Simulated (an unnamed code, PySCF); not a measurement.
Problem. A design asks for mean static polarisability 25 to 33 bohr³ (PBE/def2-TZVPD, PySCF); atomisation energy 320 to 490 kcal/mol (CCSD(T)/CBS(cc-pV(T+d)Z,cc-pV(Q+d)Z) + [CCSDT(Q) - CCSD(T)]/cc-pV(D+d)Z + core + X2C, the unnamed code). Which of the computed substances qualify?

Solution. One answer among several that fit: 

```tsv
substance	mean static polarisability	atomisation energy	conditions
F3Si (SMILES F[Si](F)F, multiplicity 2)	28.6 bohr³	407.2 kcal/mol	gas phase, geometry PBE-D3(BJ)/def2-TZVP; electronic, to ground-state atoms. No spin-orbit coupling
```

Stability and synthesis are not judged here.
